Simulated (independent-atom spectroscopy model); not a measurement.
## X-ray reflectivity of CuO / AlN / GaAs

Calculated: specular X-ray reflectivity by Parratt recursion with Névot-Croce roughness and Henke factors; no beam divergence or background; θ is the grazing angle of incidence, not 2θ. Photon energy 8047.8 eV; layers from the top.

```tsv
layer	density (g/cm³)	thickness (nm)	roughness of its top (nm)
CuO	6.1	3.35	0.85
AlN	3.25	4.43	0.27
GaAs	5.32	substrate	0.3
```

```tsv
θ (°)	log₁₀ R
0.1	-0.01
0.15	-0.01
0.2	-0.01
0.25	-0.03
0.3	-0.11
0.35	-1.48
0.4	-1.53
0.45	-1.50
0.5	-1.54
0.55	-1.63
0.6	-1.76
0.65	-1.92
0.7	-2.12
0.75	-2.34
0.8	-2.60
0.85	-2.89
0.9	-3.18
0.95	-3.44
1	-3.62
1.05	-3.73
1.1	-3.81
1.15	-3.91
1.2	-4.06
1.25	-4.27
1.3	-4.51
1.35	-4.71
1.4	-4.76
1.45	-4.67
1.5	-4.56
1.55	-4.49
1.6	-4.47
1.65	-4.50
1.7	-4.57
1.75	-4.68
1.8	-4.83
1.85	-5.03
1.9	-5.27
1.95	-5.53
2	-5.74
2.05	-5.80
2.1	-5.72
2.15	-5.60
2.2	-5.52
2.25	-5.46
2.3	-5.43
2.35	-5.42
2.4	-5.43
2.45	-5.45
2.5	-5.50
2.55	-5.56
```

The reflectivity stays below one half from 0.35° on. Away from its ends the grid shows 3 minima deeper than 0.02 in log₁₀ R, and log₁₀ R is -5.6 at 2.55°.
